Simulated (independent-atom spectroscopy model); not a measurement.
Simulated without chemical shifts from Dirac-Slater cross sections, dipole angular factors and TPP-2M paths; analyser transmission is flat. The TPP-2M gap parameter is set to 0, which shortens the paths if the solid is an insulator. At this photon energy non-dipole terms are ignored and TPP-2M is extrapolated. Listed are full shells bound by more than 14 eV, with kinetic energy above 150 eV and area above 1 % of the strongest (a doublet is listed only if both partners pass the cuts on binding and kinetic energy, and then whole if its stronger partner passes 1 %); Auger lines and the 2s levels of N, O and F are left out, and shallow levels are bands in real solids. Conditions: photon energy 5414.7 eV, 54.7° between source and analyser; density 11.995 g/cm³.

Question: Every element of the compound shows at least one peak. Which elements are present, and in what ratio?

| binding energy (eV) | relative intensity |
| --- | --- |
| 14.2 | 2.4 |
| 15.9 | 1.9 |
| 29.9 | 4.0 |
| 38.0 | 2.3 |
| 58.9 | 4.3 |
| 59.9 | 2.3 |
| 64.2 | 2.4 |
| 101.0 | 7.1 |
| 211.5 | 22.8 |
| 220.0 | 16.9 |
| 380.7 | 28.0 |
| 438.2 | 15.3 |
| 538.0 | 12.9 |
| 778.1 | 30.6 |
| 793.2 | 16.3 |
| 925.1 | 42.5 |
| 1662.0 | 100.0 |
| 1716.0 | 72.6 |
| 2107.0 | 89.5 |
| 2365.0 | 44.2 |
| 2601.0 | 30.4 |

In this model the signal per atom, relative to the largest, is 1.00 for the peak at 1662.0, 0.213 for the peak at 925.1.

Answer: HfCo₂. Assignments: 14.2 Hf 4f7/2, 15.9 Hf 4f5/2, 29.9 Hf 5p3/2, 38.0 Hf 5p1/2, 58.9 Co 3p3/2, 59.9 Co 3p1/2, 64.2 Hf 5s, 101.0 Co 3s, 211.5 Hf 4d5/2, 220.0 Hf 4d3/2, 380.7 Hf 4p3/2, 438.2 Hf 4p1/2, 538.0 Hf 4s, 778.1 Co 2p3/2, 793.2 Co 2p1/2, 925.1 Co 2s, 1662.0 Hf 3d5/2, 1716.0 Hf 3d3/2, 2107.0 Hf 3p3/2, 2365.0 Hf 3p1/2, 2601.0 Hf 3s. Intensity over signal per atom gives Hf 100.0/1.00 ≈ 100, Co 42.5/0.213 ≈ 200, in the ratio 1 : 2.
